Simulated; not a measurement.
An input:

Input:
```yaml
crystal:
  lattice:
    - [-1.3228020746, 2.760913882, 2.3224717665]
    - [1.3228020746, -2.760913882, 2.3224717665]
    - [1.3228020746, 2.760913882, -2.3224717665]
  atoms:
    - { symbol: C, position: [0.6701414316, 0.3229272093, 0.993068641] }
    - { symbol: C, position: [0.3298585684, 0.6770727907, 0.006931359] }
    - { symbol: C, position: [0.8298585684, 0.8229272093, 0.6527857777] }
    - { symbol: C, position: [0.1701414316, 0.1770727907, 0.3472142223] }
    - { symbol: C, position: [0.75, 0.75, 0.0] }
    - { symbol: C, position: [0.25, 0.25, 0.0] }
kpoints:
  mp_grid: { grid: [12, 12, 12] }
basis: { xc_grid: 2 }
hamiltonian:
  xc: pbesol
  pseudopotentials: { kind: paw }
scf:
  occupations: { method: gaussian, width: 0.01 }
relax:
  f_tol: 0.002
  max_steps: 60
  cell: { stress_tol: 0.03 }
output: { eigenvalues: true }
```

**Question.** How many symmetry operations and irreducible k-points will the run report?

**Answer.** 8 operations, 280 of 1728 k-points.

**Question.** With a cutoff of 420 eV, how many plane waves at Γ?

**Answer.** 663.

It took very roughly 30 core-seconds on shared server cores.

Space group Ibam. The start of the workflow was typed in or built on a structure type; neither database checked (COD, Materials Project) lists it. It is not the phase usual at ambient conditions (space group No. 194, 227). The cell was relaxed with PBEsol under the symmetry of its start; whether a distortion lowers the energy is not shown.

Potentials: the later of the program's two PAW sets.

The program is a plane-wave DFT code.
